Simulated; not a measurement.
Sn:
```
Sn
1.0
    3.28905     0.00000     0.00000
   -1.64452     2.84840     0.00000
    0.00000     0.00000     5.60139
Sn
2
Direct
  0.33333   0.66667   0.75000
  0.66667   0.33333   0.25000
```

Relaxed with PBEsol. Special points in fractions of this cell's reciprocal vectors: Γ (0.000, 0.000, 0.000); M (0.500, 0.000, 0.000); K (0.333, 0.333, 0.000); A (0.000, 0.000, 0.500); L (0.500, 0.000, 0.500); H (0.333, 0.333, 0.500).

Task: List the band energies nearest the Fermi level at these points for PBEsol with spin–orbit coupling (plane waves, PAW).

Result: In eV from the Fermi level; about four levels below and three above (degenerate sets whole), none deeper than 8.9 eV; points with the same levels are listed once.

```tsv
k	below	above
Γ	-7.33 -7.33 -4.97 -4.97	6.07 6.07 6.70 6.70
M	-1.92 -1.92 -0.85 -0.85	1.14 1.14 2.43 2.43
K	-0.76 -0.76 -0.46 -0.46	0.11 0.11 0.84 0.84
A	–	0.39 0.39 0.39 0.39
L	-4.29 -4.29 -4.29 -4.29	3.39 3.39 3.39 3.39
H	-2.22 -2.22 -1.96 -1.96	4.72 4.72 4.85 4.85
```

Space group P6_3/mmc (hcp (Mg type)). The start of the workflow was typed in or built on a structure type; neither database checked (COD, Materials Project) lists it. It is not the phase usual at ambient conditions (space group No. 141). The PBEsol relaxation kept the symmetry of its start; of distortions, only those at the zone centre were tested.

Potentials: the earlier of the program's two PAW sets. The files were generated under PBE; for other functionals the program regenerates the frozen cores, and for LDA and PBEsol the local potential too.
